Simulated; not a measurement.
Q: LaTe₂ in space group P4/nmm (No. 129; Te on 2a, Te on 2c, La on 2c) is relaxed with plane-wave PAW PBE. What lattice parameters of the conventional cell result?

A: a = 4.569 Å, c = 9.273 Å.

Q: Give the free coordinates with the occupied sites.

A: In one choice of origin and axes:

```
atom  site  symmetry       x       y       z
----  ----  --------  ------  ------  ------
Te      2a      -4m2  0.0000  0.0000  0.0000
Te      2c       4mm  0.0000  0.5000  0.3664
La      2c       4mm  0.5000  0.0000  0.2733
```

Q: Is it a metal or does it have a gap at this level?

A: No gap at this level.

The workflow started from an entry of the Crystallography Open Database (COD), which files this formula under 2 space groups. Whether it is the stable phase at ambient conditions was not checked. The cell was relaxed with PBE under the symmetry of its start; its stability against distortions is not shown here. Spin–orbit coupling is left out wherever it is not named.

Potentials: the later of the program's two PAW sets.
